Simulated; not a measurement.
Sc₂CS₂:
```yaml
crystal:
  lattice:
    - [3.51822, 0.00000, 0.00000]
    - [-1.75911, 3.04686, 0.00000]
    - [0.00000, 0.00000, 37.00000]
  atoms:
    - { symbol: S, position: [0.33333, 0.66667, 0.42552] }
    - { symbol: Sc, position: [0.66667, 0.33333, 0.46383] }
    - { symbol: C, position: [0.00000, 0.00000, 0.50000] }
    - { symbol: Sc, position: [0.33333, 0.66667, 0.53617] }
    - { symbol: S, position: [0.66667, 0.33333, 0.57448] }
```
The layer is periodic in x and y and isolated along z.

Relaxed with r²SCAN+D4.

Task: All from r²SCAN+D4 (plane waves, PAW), unless another level is named. Give the electronic character.

Result: metallic.

Task: And the work function?

Result: 7.12 eV.

Space group P-3m1 (M2XT2 MXene (fcc sites)-type). The layer was typed in or built on a layer type; whether it exists free-standing was not checked. The r²SCAN+D4 relaxation kept the symmetry of its start; whether a distortion lowers the energy is not shown. The run is not spin-polarised.

Potentials: the later of the program's two PAW sets.
